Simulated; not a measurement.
Data:

AlGaAs₂:
```
CELL_PARAMETERS angstrom
      4.01076     0.00000     0.00000
      0.00000     4.01076     0.00000
      0.00000     0.00000     5.65959
ATOMIC_POSITIONS crystal
  Ga 0.00000 0.00000 0.00000
  As 0.50000 0.00000 0.25024
  Al 0.50000 0.50000 0.50000
  As 0.00000 0.50000 0.74976
```

This is the PBEsol-relaxed structure. Tensor components refer to the Cartesian frame of this cell.

All from the unnamed program at the PBEsol level (PAW), unless another level is named. Estimate the bulk modulus (Birch–Murnaghan fit).

70.7 GPa.

Next, the elastic constants (relaxed ions, GPa)?

C11 = 134, C12 = 26.9, C13 = 51.8, C33 = 108, C44 = 52.7, C66 = 28.4.

Give the highest zone-centre frequency (without LO–TO term).

367 cm⁻¹.

Space group P-4m2. The start of the workflow was typed in or built on a structure type; neither database checked (COD, Materials Project) lists it. Whether it is the stable phase at ambient conditions was not checked. Symmetry was held in the PBEsol relaxation; whether a distortion lowers the energy is not shown.

Potentials: the earlier of the program's two PAW sets. The files were generated under PBE; for other functionals the program regenerates the frozen cores, and for LDA and PBEsol the local potential too.
